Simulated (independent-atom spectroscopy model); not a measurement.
Calculated by the mixture rule from the Elam, Ravel and Sieber tables (narrow beam). Densities come from database cells, mostly DFT-relaxed, and some compounds are hypothetical. Photon energy 20 keV.

Question: Order these materials by narrow-beam half-value layer (mm), smallest first.
A. Na₂ZnFeP₂O₈ (3.699 g/cm³)
B. Eu₂BiS₄ (6.202 g/cm³)
C. SrAl₂Au₂ (8.385 g/cm³)
D. LaTa₂CuClO₇ (6.555 g/cm³)

Answer: C (0.0120), B (0.0221), D (0.0253), A (0.152).
